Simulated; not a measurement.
Phonons of hypothetical Zn2BiN3 (space group Cmc2_1) at Γ.

hypothetical Zn₂BiN₃ (space group Cmc2_1)

```
CELL_PARAMETERS angstrom
      5.08390    -2.90993     0.00000
      5.08390     2.90993     0.00000
      0.00000     0.00000     5.51027
ATOMIC_POSITIONS crystal
  Zn 0.65990 0.99267 0.70446
  Zn 0.34010 0.00733 0.20446
  Zn 0.00733 0.34010 0.70446
  Zn 0.99267 0.65990 0.20446
  Bi 0.68743 0.31257 0.19579
  Bi 0.31257 0.68743 0.69579
  N  0.67010 0.98214 0.07123
  N  0.32990 0.01786 0.57123
  N  0.01786 0.32990 0.07123
  N  0.98214 0.67010 0.57123
  N  0.67567 0.32433 0.59254
  N  0.32433 0.67567 0.09254
```

These are PBEsol (plane waves to 420 eV, PAW, scalar-relativistic) values and carry that method's errors. Harmonic phonons by density-functional perturbation theory on a 6×6×6 k mesh, in cm⁻¹ and rounded to 5; i marks imaginary ones, q is in fractions of the reciprocal vectors of the cell shown, and the three acoustic modes at Γ are left out. No LO–TO splitting is included. At this level Zn2BiN3 has a gap of only about 0.03 eV, less than the smearing of 0.05 eV. Spin-orbit coupling is left out, though Bi is heavy. Zn2BiN3 was placed on the given prototype; in this space group it isn't among the measured cells at hand, so it is a hypothetical phase, unless it forms under other conditions. Zn2BiN3 was relaxed with its symmetry unable to fall.

```
q                                                                                                                                                 wavenumbers (cm⁻¹)
-  -----------------------------------------------------------------------------------------------------------------------------------------------------------------
Γ  75, 80, 120, 130, 140, 140, 145, 145, 160, 165, 180, 180, 205, 210, 230, 410, 410, 410, 425, 430, 470, 480, 485, 485, 490, 495, 510, 525, 530, 560, 570, 575, 580
```

The structure shows no imaginary mode at these points (lowest 75 cm⁻¹ at Γ); other wave vectors were not tested.

Highest mode: 580 cm⁻¹ at Γ.
